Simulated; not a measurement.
Is this Zr2B stable against decomposition?

Theory: DFT PBE, scalar-relativistic, plane waves, PAW. Settings: cutoff 420 eV, Γ-centred meshes spaced at most about 0.3 Å⁻¹, and about 0.25 Å⁻¹ or finer for metals (2π included), Gaussian smearing. No spin polarisation.

Formation energies are uncorrected and refer to the elements' standard structures at the same level.

Temperature and zero-point effects are left out.

The competitors are the elements and 3 reference phases of this chemical system (from databases or known types: ZrB, ZrB12, ZrB2), relaxed at the same level; other known phases may be missing.

The candidate was reached from: TbSe2 type (P4/nmm).

```cif
data_structure
_symmetry_space_group_name_H-M 'P4/nmm:1'
_symmetry_Int_Tables_number 129
_cell_length_a 3.7707
_cell_length_b 3.7707
_cell_length_c 7.0591
_cell_angle_alpha 90.000
_cell_angle_beta 90.000
_cell_angle_gamma 90.000
_cell_volume 100.37
loop_
_atom_site_label
_atom_site_type_symbol
_atom_site_symmetry_multiplicity
_atom_site_Wyckoff_symbol
_atom_site_fract_x
_atom_site_fract_y
_atom_site_fract_z
_atom_site_occupancy
Zr1 Zr 2 c 0.50000 0.00000 0.36867 1
Zr2 Zr 2 a 0.50000 0.50000 0.00000 1
B1 B 2 c 0.00000 0.50000 0.27346 1
```

Question: Is it stable, and against what?

Answer: Not stable. Its formation energy is -0.128 eV/atom. The lowest competing mixture at this composition is this:

```
phase       space group             source  share of atoms  ΔE_f (eV/atom)
   Zr                 -            element          0.5000         -0.0009
 ZrB2  P6/mmm (No. 191)  Materials Project          0.5000          -1.019
```

The lowest database cell of Zr (-0.0009) lies slightly below the reference, hence the non-zero entry.

The mixture lies at -0.510 eV/atom, and the candidate lies 0.38 eV/atom above it. The candidate matches no cell in the subsets of the Crystallography Open Database and the Materials Project at hand. A phase this far over the hull is unlikely to be made.
